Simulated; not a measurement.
ZnGaNO:
```cif
data_GaNOZn
_chemical_formula_sum 'Ga1 N1 Zn1 O1'
_space_group_name_H-M_alt 'P3m1'
_space_group_IT_number 156
_space_group_name_Hall 'P 3 -2"'
_cell_length_a 3.24267
_cell_length_b 3.24267
_cell_length_c 5.25816
_cell_angle_alpha 90.000
_cell_angle_beta 90.000
_cell_angle_gamma 120.000
loop_
_atom_site_label
_atom_site_type_symbol
_atom_site_symmetry_multiplicity
_atom_site_Wyckoff_symbol
_atom_site_fract_x
_atom_site_fract_y
_atom_site_fract_z
_atom_site_occupancy
Ga1 Ga 1 b 0.33333 0.66667 0.02199 1
N1 N 1 b 0.33333 0.66667 0.37322 1
Zn1 Zn 1 c 0.66667 0.33333 0.47196 1
O1 O 1 c 0.66667 0.33333 0.88598 1
```

Relaxed with PBEsol.

Question: Which orbitals make up the states near the Fermi level in DFT-PBEsol with PAW potentials?

Answer: Within 0.5 eV of the Fermi level: N 2p 65 %, Zn 3d 10 %, Ga 4s 8 %, Ga 4p 6 %. Projections are on Löwdin-orthogonalised atomic valence shells; empty p or d shells of many metals are not among them.

Question: Tabulate the density of states.

Answer: States/eV per cell of 4 atoms, in 0.25 eV bins, energy from the Fermi level.

```
E (eV)  total  Zn 3d  N 2p  O 2p
------  -----  -----  ----  ----
-7.85    2.18   0.47  0.32  0.72
-7.60    0.45   0.05  0.08  0.17
-7.35    0.18   0.03  0.01  0.09
-7.10    2.18   0.68  0.25  0.84
-6.85    5.68   2.78  0.81  1.38
-6.60    7.19   4.80  0.81  1.15
-6.35    7.88   5.58  0.80  1.12
-6.10    4.95   3.43  0.32  0.91
-5.85    9.89   7.64  0.34  1.50
-5.60    4.58   3.45  0.21  0.61
-5.35    5.76   3.23  0.21  1.80
-5.10    4.36   2.06  0.19  1.65
-4.85    2.71   0.81  0.20  1.41
-4.60    1.14   0.25  0.19  0.56
-4.35    0.57   0.13  0.24  0.08
-4.10    0.73   0.17  0.30  0.12
-3.85    0.99   0.22  0.40  0.19
-3.60    1.74   0.35  0.75  0.36
-3.35    1.72   0.33  0.77  0.33
-3.10    1.74   0.28  0.90  0.26
-2.85    2.98   0.44  1.56  0.51
-2.60    2.51   0.38  1.33  0.45
-2.35    1.68   0.25  0.93  0.29
-2.10    1.26   0.19  0.77  0.15
-1.85    1.16   0.16  0.79  0.08
-1.60    1.43   0.18  1.05  0.06
-1.35    1.34   0.16  0.97  0.05
-1.10    0.99   0.12  0.71  0.03
-0.85    0.79   0.10  0.59  0.02
-0.60    0.67   0.08  0.51  0.02
-0.35    0.59   0.07  0.46  0.01
-0.10    0.71   0.08  0.51  0.02
0.15     0.38   0.03  0.21  0.02
0.40     0.23   0.00  0.05  0.03
0.65     0.28   0.00  0.06  0.04
0.90     0.32   0.00  0.06  0.05
1.15     0.36   0.00  0.06  0.05
1.40     0.42   0.00  0.07  0.07
1.65     0.51   0.00  0.08  0.08
1.90     0.94   0.00  0.12  0.11
2.15     1.23   0.00  0.13  0.13
2.40     0.88   0.00  0.08  0.11
2.65     0.64   0.00  0.06  0.09
2.90     0.52   0.00  0.04  0.08
3.15     0.43   0.00  0.03  0.08
3.40     0.43   0.00  0.02  0.08
3.65     0.53   0.00  0.03  0.09
3.90     2.70   0.01  0.18  0.49
4.15     2.57   0.01  0.16  0.43
4.40     1.21   0.00  0.07  0.15
4.65     0.66   0.00  0.05  0.05
```

The start of the workflow was typed in or built on a structure type; the Crystallography Open Database copy checked does not list it. Its standing as an ambient phase is unchecked. The cell was relaxed with PBEsol under the symmetry of its start; of distortions, only those at the zone centre were tested. Scalar-relativistic: spin–orbit coupling is off unless named, which matters more the heavier the elements.

Potentials: the earlier of the program's two PAW sets. The files were generated under PBE; for other functionals the program regenerates the frozen cores, and for LDA and PBEsol the local potential too.
